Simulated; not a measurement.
Sr3BiB: balancing the decomposition

Computed with an electronic-structure code, DFT PBE, scalar-relativistic, plane waves, PAW. Settings: cutoff 420 eV, Γ-centred meshes spaced at most about 0.3 Å⁻¹, and about 0.25 Å⁻¹ or finer for metals (2π included), Gaussian smearing. No spin polarisation.

Energies over the elements count from the elements' standard structures at the same level, with no fitted energy shifts.

All energies are static (0 K, no zero-point motion). Spin–orbit coupling, which can matter for Bi, is left out.

A trial structure of Sr3BiB (reached from: antiperovskite family, tilts a0a0a0; relaxed: space group Pm-3m (No. 221), a = 5.520 Å) has a formation energy of -0.114 eV/atom. At its composition the lowest mixture among the elements and 9 reference phases computed alike (others may be missing) consists of these:

| phase | source | ΔE_f (eV/atom) |
| --- | --- | --- |
| Sr (solid) | element | 0.000 |
| SrB6 (Pm-3m) | Materials Project | -0.453 |
| Sr5Bi3 (P6_3/mcm) | Materials Project | -0.887 |

Q: Write the balanced decomposition and find its energy per atom, per formula unit and per mole of formula units.

A: Balancing Sr, Bi and B gives 6 Sr3BiB → 7 Sr + SrB6 + 2 Sr5Bi3. The left side holds 30 atoms, and the products take 7/30 (Sr), 7/30 (SrB6) and 16/30 (Sr5Bi3) of them. The mixture therefore lies at 7/30 × (0.000) + 7/30 × (-0.453) + 16/30 × (-0.887) = -0.579 eV/atom. The reaction energy is -0.579 − (-0.114) = -0.465 eV/atom. Times 5 atoms that is -2.325 eV per Sr3BiB, and times 96.485 it is -224 kJ per mole of Sr3BiB. Decomposition is downhill, so the trial structure is unstable against this mixture.
